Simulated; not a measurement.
MgSe:
```
CELL_PARAMETERS angstrom
      4.22023     0.00000     0.00000
     -2.11012     3.65483     0.00000
      0.00000     0.00000     6.78239
ATOMIC_POSITIONS crystal
  Mg 0.66667 0.33333 0.49758
  Mg 0.33333 0.66667 0.99758
  Se 0.66667 0.33333 0.87742
  Se 0.33333 0.66667 0.37742
```

Relaxed with PBEsol. Special points in fractions of this cell's reciprocal vectors: Γ (0.000, 0.000, 0.000); M (0.500, 0.000, 0.000); K (0.333, 0.333, 0.000); A (0.000, 0.000, 0.500); L (0.500, 0.000, 0.500); H (0.333, 0.333, 0.500).

Question: List the band energies nearest the valence-band maximum at these points for PBEsol with spin–orbit coupling (plane waves, PAW).

Answer: In eV from the valence-band maximum; about four levels below and three above (degenerate sets whole), none deeper than 8.9 eV; points with the same levels are listed once.

```
k                    below                above
-  -----------------------  -------------------
Γ    -0.07 -0.07 0.00 0.00  2.42 2.42 3.70 3.70
M  -1.11 -1.11 -0.54 -0.54  3.93 3.93 4.45 4.45
K  -1.55 -1.47 -1.41 -1.41  4.13 4.13 6.55 6.55
A  -0.31 -0.31 -0.31 -0.31  3.96 3.96 3.96 3.96
L  -0.88 -0.88 -0.88 -0.88  3.83 3.83 3.83 3.83
H  -0.70 -0.70 -0.63 -0.63  4.83 4.83 4.84 4.84
```

Space group P6_3mc (wurtzite). The workflow started from a Materials Project entry (that database holds measured and hypothetical structures alike); the Crystallography Open Database copy checked does not list it. COD files the formula under space group No. 225. Whether it is the stable phase at ambient conditions was not checked. The cell was relaxed with PBEsol under the symmetry of its start; its stability against distortions is not shown here.

Potentials: the earlier of the program's two PAW sets. The files were generated under PBE; for other functionals the program regenerates the frozen cores, and for LDA and PBEsol the local potential too.
